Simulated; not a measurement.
Molecular dynamics on a 2×2×1 supercell (16 atoms) of BeSnP2 (ordering on zincblende), relaxed with r2SCAN. Forces come from PBEsol: Langevin thermostat and barostat (NPT), 450 K, steps of 1 fs. Computed, non-magnetic; the trajectory is short and the cell small, so nothing here is a converged average. The structure comes from a prototype and may be hypothetical.

```yaml
crystal:
  lattice:
    - [7.7207163071, 0.0, 0.0]
    - [0.0, 7.7207163071, 0.0]
    - [0.0, 0.0, 5.3845528571]
  atoms:
    - { symbol: Be, position: [0.0, 0.0, 0.0] }
    - { symbol: P, position: [0.0, 0.25, 0.2043383486] }
    - { symbol: Sn, position: [0.25, 0.25, 0.5] }
    - { symbol: P, position: [0.25, 0.0, 0.7956616514] }
    - { symbol: Be, position: [0.0, 0.5, 0.0] }
    - { symbol: P, position: [0.0, 0.75, 0.2043383486] }
    - { symbol: Sn, position: [0.25, 0.75, 0.5] }
    - { symbol: P, position: [0.25, 0.5, 0.7956616514] }
    - { symbol: Be, position: [0.5, 0.0, 0.0] }
    - { symbol: P, position: [0.5, 0.25, 0.2043383486] }
    - { symbol: Sn, position: [0.75, 0.25, 0.5] }
    - { symbol: P, position: [0.75, 0.0, 0.7956616514] }
    - { symbol: Be, position: [0.5, 0.5, 0.0] }
    - { symbol: P, position: [0.5, 0.75, 0.2043383486] }
    - { symbol: Sn, position: [0.75, 0.75, 0.5] }
    - { symbol: P, position: [0.75, 0.5, 0.7956616514] }
kpoints:
  mp_grid: { grid: [2, 2, 2] }
hamiltonian:
  xc: pbesol
scf:
  occupations: { method: fermi_dirac, width: 0.039 }
md:
  ensemble: npt_langevin
  temperature: 450
  timestep: 1.0
  n_steps: 40
  initial_velocities: maxwell_boltzmann
  seed: 8532
```

Command: `dft run input.yaml --threads 4 --pin off --max-ram 3686MiB --backend cpu --events-out ev --progress --plain --runs-dir out`. Wall time 71 s on 4 threads of Arm Neoverse V2, with other jobs on the host, load about 0.7 per core; peak host memory 1 GiB.

```tsv
step	t (fs)	T (K)	free energy F from step 0 (meV/atom)	kinetic energy (meV/atom)	pressure (GPa)	volume (Å³/atom)	largest force (eV/Å)
0	0	422	0.0	54.5	-0.79	20.06	0.19
1	1	431	0.3	55.8	-0.76	20.06	0.27
2	2	424	1.1	54.8	-0.73	20.06	0.36
3	3	413	2.2	53.4	-0.68	20.05	0.46
4	4	386	3.7	49.9	-0.64	20.04	0.56
5	5	395	5.6	51.1	-0.57	20.04	0.66
6	6	379	7.6	49.0	-0.51	20.03	0.76
7	7	372	9.8	48.1	-0.42	20.02	0.90
8	8	358	12.1	46.3	-0.31	20.00	1.05
9	9	342	14.5	44.2	-0.19	19.97	1.21
10	10	332	16.8	42.9	-0.06	19.95	1.34
11	11	312	19.1	40.4	0.04	19.92	1.45
12	12	299	21.3	38.7	0.14	19.90	1.55
13	13	269	23.1	34.7	0.21	19.88	1.61
14	14	264	24.7	34.1	0.29	19.86	1.66
15	15	249	25.9	32.1	0.35	19.84	1.67
16	16	241	26.7	31.1	0.39	19.82	1.67
17	17	236	27.1	30.6	0.42	19.81	1.65
18	18	253	27.0	32.7	0.44	19.80	1.61
19	19	245	26.7	31.7	0.43	19.79	1.55
20	20	251	26.3	32.5	0.42	19.78	1.48
21	21	269	25.9	34.7	0.40	19.78	1.46
22	22	285	25.6	36.8	0.36	19.78	1.47
23	23	284	25.4	36.7	0.30	19.79	1.47
24	24	293	25.3	37.8	0.25	19.79	1.48
25	25	281	25.4	36.3	0.20	19.79	1.48
26	26	274	25.7	35.4	0.16	19.79	1.48
27	27	282	26.0	36.4	0.13	19.79	1.47
28	28	260	26.4	33.6	0.07	19.79	1.46
29	29	273	26.9	35.3	0.04	19.79	1.45
30	30	244	27.4	31.6	0.00	19.79	1.43
31	31	251	27.8	32.4	-0.02	19.79	1.41
32	32	256	28.2	33.1	-0.05	19.79	1.37
33	33	227	28.4	29.3	-0.10	19.79	1.35
34	34	234	28.5	30.2	-0.10	19.78	1.32
35	35	250	28.5	32.3	-0.10	19.77	1.30
36	36	261	28.5	33.7	-0.10	19.77	1.26
37	37	236	28.5	30.5	-0.12	19.76	1.23
38	38	256	28.5	33.1	-0.09	19.75	1.20
39	39	293	28.5	37.8	-0.04	19.73	1.17
40	40	312	28.7	40.3	0.00	19.72	1.14
```

The temperature starts at 422 K, is lowest at step 33 (227 K, 33 fs) and ends at 312 K. The thermostat hasn't had time to restore it. The atoms start on their lattice sites with kinetic energy alone, so much of it first passes into potential energy.

Positions (Å) and forces (eV/Å) at step 40:
```
cell (Å): 7.677 0.000 0.000; 0.000 7.677 0.000; 0.000 0.000 5.354
Be  -0.039  -0.010  -0.011     0.413   0.085  -0.094
P   -0.143   1.995   0.948     0.842  -0.505   0.583
Sn   1.829   1.848   2.645    -0.302   0.299   0.073
P    1.984  -0.026   4.280    -0.678  -0.030   0.187
Be   0.060   3.891  -0.019    -0.373   0.143  -0.156
P    0.091   5.773   1.073    -0.887   0.050   0.172
Sn   1.908   5.709   2.729     0.322  -0.518   0.702
P    1.977   3.698   4.366     0.147   0.593  -0.644
Be   3.865  -0.057   0.036     0.030  -0.103  -0.192
P    3.807   1.767   1.176     0.542   0.606  -0.140
Sn   5.804   2.021   2.714    -0.690  -0.323   0.339
P    5.752   0.019   4.262     0.175   0.174   0.053
Be   3.962   3.739   0.209    -0.722  -0.295  -0.638
P    3.780   5.677   1.079     0.344   0.252   0.076
Sn   5.743   5.809   2.645     0.133  -0.002  -0.301
P    5.712   3.956   4.314     0.705  -0.427  -0.021
```
